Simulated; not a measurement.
# Fields on a plane of Mo5SiB2 (space group I4/mcm)

```
CELL_PARAMETERS angstrom
     -2.99907     2.99907     5.51038
      2.99907    -2.99907     5.51038
      2.99907     2.99907    -5.51038
ATOMIC_POSITIONS crystal
  Si 0.75000 0.75000 0.00000
  Si 0.25000 0.25000 0.00000
  B  0.37852 0.87852 0.25703
  B  0.62148 0.12148 0.74297
  B  0.87852 0.62148 0.50000
  B  0.12148 0.37852 0.50000
  Mo 0.00000 0.00000 0.00000
  Mo 0.50000 0.50000 0.00000
  Mo 0.80363 0.97506 0.50000
  Mo 0.19637 0.02494 0.50000
  Mo 0.97506 0.47506 0.17142
  Mo 0.02494 0.52494 0.82858
  Mo 0.47506 0.30363 0.50000
  Mo 0.52494 0.69637 0.50000
  Mo 0.30363 0.80363 0.82858
  Mo 0.69637 0.19637 0.17142
```

The slice is a (001) plane (indices of the conventional cell) through the point (0.025, 0.525, 0.829) (fractional), spanned by u = [101] and v = [011] in vectors of this cell: u (6.00 Å) and v (6.00 Å, at 90° to u). It covers one period; positions are fractions (u, v).

Atoms on it: Mo at (0.17, 0.50); Mo at (0.00, 0.00); Mo at (0.50, 0.17); Mo at (0.67, 0.67).

The numbers are results of PBEsol (plane waves to 420 eV, PAW, scalar-relativistic), not measurements. k mesh 9×9×9. These are valence fields of a PAW run, semicore shells included where kept as valence: close to a nucleus they are smooth pseudo fields. Mo5SiB2 is run without spin polarisation. Mo5SiB2 was relaxed with its symmetry unable to fall.

```
|xxx -###*++*#@@@= xx|
|xxx +****#%%####+ xx|
|x  =#*+=*##+.  .=-  |
|-=*%%#++**= xxx  =+=|
|%%%%##**#* xxxxx .#@|
|@#+::=*#%+ xxxxxx #@|
|#.    .*%* xxxxxx #@|
|: xxxx -%# xxxxxx.##|
| xxxxxx #%= xxxx +%*|
| xxxxxx #@%=    =#%+|
| xxxxxx #@@%#*+**##+|
|. xxxx -####%%%#****|
|*.    :=-   -*#*+=*#|
|%#+--++: xxx .**++*#|
|#%%%@%+ xxxxx =##**#|
|:-*%@@- xxxxx :#%#+-|
|x  +%%- xxxxx :%%=  |
|xxx *%+ xxxxx +%* xx|
|xxx -%#. xxx .#%= xx|
|xxxx:#%*.   :#@%-xxx|
```
Scale: ten equal steps from 6.00 (start of ' ') to 14.46 (end of '@'), in the order ' .:-=+*#%@'. Values: electrostatic potential energy of an electron, from the cell's mean, in eV. The map has 20 points along u (one character each, u = 0 at the left) and 20 along v (v = 0 in the bottom row). Points within 0.9 Å of a nucleus are blanked (x), as the pseudised field means little there. Values under 6 eV are set to 6. The zero, the cell's mean, hangs on the PAW cores.

| v \ u | 0.00 | 0.10 | 0.20 | 0.30 | 0.40 | 0.50 | 0.60 | 0.70 | 0.80 | 0.90 |
|---|---|---|---|---|---|---|---|---|---|---|
| 0.90 | 0.72 | 0.46 | 0.33 | 0.52 | 0.52 | 0.42 | 0.25 | 0.27 | 0.34 | 0.47 |
| 0.75 | 0.30 | 0.30 | 0.41 | 0.51 | 0.51 | 0.22 | 0.71 | 0.73 | 0.38 | 0.36 |
| 0.60 | 0.15 | 0.66 | 0.70 | 0.27 | 0.29 | 0.16 | 0.76 | 0.72 | 0.39 | 0.25 |
| 0.45 | 0.21 | 0.74 | x | 0.48 | 0.31 | 0.33 | 0.24 | 0.29 | 0.46 | 0.49 |
| 0.30 | 0.43 | 0.18 | 0.19 | 0.38 | 0.31 | 0.55 | 0.27 | 0.39 | 0.52 | 0.52 |
| 0.15 | 0.34 | 0.18 | 0.27 | 0.15 | 0.72 | x | 0.72 | 0.18 | 0.36 | 0.22 |
| 0.00 | x | 0.71 | 0.19 | 0.43 | 0.23 | 0.21 | 0.15 | 0.31 | 0.16 | 0.72 |

Values: electron localisation function (ELF). Points within 0.4 Å of a nucleus are blanked (x), as the pseudised field means little there.
